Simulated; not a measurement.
Suppose Zr₂O takes space group R-3m (No. 166), with Zr on 6c; O on 3b.

Level of theory: DFT PBE, scalar-relativistic, plane waves, PAW. Cutoff 420 eV, Γ-centred mesh, Gaussian smearing, no spin polarisation.

The zero of energy is the elements' standard structures at the same level (O₂ as a molecule); no fitted shifts are applied.

Question: Which cell and coordinates does it relax to?

Answer:

Space group R-3m:H (No. 166). a = 4.877 Å, b = 4.877 Å, c = 7.681 Å, α = 90.00°, β = 90.00°, γ = 120.00°
```csv
atom,site,symmetry,x,y,z
Zr,6c,3m,0.3333,0.6667,0.9032
O,3b,-3m,0.3333,0.6667,0.1667
```

Around Zr lie 1 O at 2.02 Å, 3 O at 2.87 Å, 6 Zr at 3.01–3.18 Å and 7 Zr at 3.63–3.81 Å; O is surrounded by 2 Zr at 2.02 Å. Another local minimum with the same sites may exist.

Question: And its energy and gap?

Answer: The formation energy is −1.09 eV/atom and the gap on the 12×12×12 mesh of the 3-atom cell is 0 eV (a metal).

The last run used Gaussian smearing of 0.10 eV. Symmetry constrained the relaxation, so the result can be a saddle point. Another cell of Zr2O relaxed alike, in Pn-3m (a Materials Project cell), lies 0.49 eV/atom lower, so this cell isn't the stable form at this level.

Wall times, where recorded: PBE single point (2 runs, 3 atoms), 0.86 to 3.6 s each; PBE cell relaxation (3 runs, 3 to 6 atoms), 9.9 to 32 s each. They ran on one thread of Intel Xeon 6975P-C (Granite Rapids). This isn't a like-for-like benchmark. The hosts were shared, and the program was a development build.
